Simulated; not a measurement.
hypothetical Hf (diamond)

```
CELL_PARAMETERS angstrom
      0.00000     3.27229     3.27229
      3.27229     0.00000     3.27229
      3.27229     3.27229     0.00000
ATOMIC_POSITIONS crystal
  Hf 0.25000 0.25000 0.25000
  Hf 0.00000 0.00000 0.00000
```

The numbers are results of PBE (plane waves to 420 eV, PAW, scalar-relativistic), not measurements. DFPT wavenumbers on a 12×12×12 k mesh, in cm⁻¹ and rounded to 5; i marks imaginary ones, q is in fractions of the reciprocal vectors of the cell shown, and the three acoustic modes at Γ are left out. Hf is run without spin polarisation. Hf was placed on the diamond prototype; in this space group it isn't among the measured cells at hand, so it is a hypothetical phase, unless it forms under other conditions; the measured ambient cells at hand have space group No. 194. Hf was relaxed with its symmetry unable to fall. Spin-orbit coupling is left out, though Hf is heavy.

Does any mode at Γ, L = (0.5, 0.0, 0.0), X = (0.5, 0.5, 0.0) come out imaginary?

Unstable at this level: the lowest mode is 110i cm⁻¹ at L = (0.5, 0.0, 0.0).

Predict the phonon wavenumbers at Γ, L = (0.5, 0.0, 0.0), X = (0.5, 0.5, 0.0).


```json
[
 {"q": "Γ", "wavenumbers (cm⁻¹)": "70 (×3)"},
 {"q": "L = (0.5, 0.0, 0.0)", "wavenumbers (cm⁻¹)": "110i, 65i (×2), 80, 85 (×2)"},
 {"q": "X = (0.5, 0.5, 0.0)", "wavenumbers (cm⁻¹)": "95i (×2), 30i (×2), 115 (×2)"}
]
```
